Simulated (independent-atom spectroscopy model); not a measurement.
Calculated: angle-resolved photoelectron peak ratio of a uniform film on a substrate, with effective attenuation lengths from TPP-2M inelastic mean free paths (nominal band gaps) corrected for elastic scattering by the single-scattering albedo, Dirac-Hartree-Slater cross sections, magic-angle geometry in the dipole approximation. Angles are from the surface normal. Film La (5.99 g/cm³) on MgO (3.58 g/cm³), photon energy 1486.7 eV, peaks La 3d5/2 (film) and Mg 1s (substrate).

Attenuation lengths: 1.18 nm for the film peak in the film, 0.532 nm for the substrate peak in the film and 0.545 nm in the substrate.

Question: The model is R = R∞·[1 − exp(−d/(L_f cos θ))]/exp(−d/(L_s cos θ)), with L_f and L_s the lengths of the film and substrate peaks in the film, and R∞ = 2.530 the ratio of the two bulk signals. How thick is the film?

```
emission angle (°)  film/substrate ratio
                 0                  88.7
                10                  94.5
                20                   116
                30                   167
```

Answer: d = 2.0 nm. At normal emission 1 − exp(−d/L_f) = 0.815 and exp(−d/L_s) = 0.0233, which gives R ≈ 88.7.
